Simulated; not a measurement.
BC₂:
```xyz
6
Lattice="3.7518 0.0000 0.0000 0.0000 3.7518 0.0000 0.0000 0.0000 29.0000" Properties=species:S:1:pos:R:3 pbc="T T F"
B      0.0000     0.0000    14.5000
B      1.8759     1.8759    14.5000
C      0.4639     2.3398    15.2746
C      3.2879     1.4120    15.2746
C      2.3398     3.2879    13.7254
C      1.4120     0.4639    13.7254
```
The layer is periodic in x and y and isolated along z.

Relaxed with PBE.

**Question.** All from plane-wave PAW PBE, unless another level is named. Give the dynamical stability at Γ.

**Answer.** unstable, down to 342i cm⁻¹.

**Question.** Predict the highest zone-centre frequency.

**Answer.** 193.3 meV.

Space group P-42_1m (buckled pentagonal (penta-graphene)-type). The layer was typed in or built on a layer type; whether it exists free-standing was not checked. Symmetry was held in the PBE relaxation. As this level gives no gap, phonon frequencies hold no LO–TO term and depend on the k-mesh and smearing (Fermi–Dirac, 0.1 eV here).

Potentials: the later of the program's two PAW sets.
